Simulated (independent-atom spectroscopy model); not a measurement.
Model calculation of the refractive index n = 1 − δ + i β from Henke atomic scattering factors, independent atoms; the tables cover 30 eV to 30 keV.

The intended calculation: InPt, density 13.606 g/cm³, photon energy 1740 eV.

Question: This was typed. What does the program do?

```yaml
formula: InPt
density: 13606   # g/cm3
photon_energy: 1740   # eV
```

Answer: It runs and returns δ = 5.613e-01, β = 1.377e-01. The density was typed in kg/m³, 1000 times too large, and δ and β scale with it. The sound input gives δ = 5.613e-04 and β = 1.377e-04.
